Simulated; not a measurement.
A starting guess for P:

```xyz
4
Lattice="1.6568 -5.2390 0.0000 1.6568 5.2390 0.0000 0.0000 0.0000 4.3763" Properties=species:S:1:pos:R:3 pbc="T T T"
P      1.6568     1.0654     2.5407
P      1.6568    -1.0654     1.8356
P      1.6568    -4.1736     4.0237
P      1.6568     4.1736     0.3526
```

Question: What pressure and largest force component does the unnamed program at the PBEsol level (PAW) find here?

Answer: -0.7 GPa and 0.08 eV/Å.

Question: Cell and atoms are relaxed under the start's symmetry. What changes?

Answer: The volume shrinks by 6.1 % and the energy changes by -5 meV/atom; space group Cmce. Structure at the end of this first relaxation, on a coarse k-mesh:
```xyz
4
Lattice="1.6575 -5.1288 0.0000 1.6575 5.1288 0.0000 0.0000 0.0000 4.1970" Properties=species:S:1:pos:R:3 pbc="T T T"
P      1.6575     1.0837     2.4034
P      1.6575    -1.0837     1.7936
P      1.6575    -4.0451     3.8921
P      1.6575     4.0451     0.3049
```

Symmetry was held in the PBEsol relaxation. A crystal of weakly bound layers computed without a dispersion correction: the cell and the soft elastic constants depend strongly on that.

Potentials: the earlier of the program's two PAW sets. The files were generated under PBE; for other functionals the program regenerates the frozen cores, and for LDA and PBEsol the local potential too.
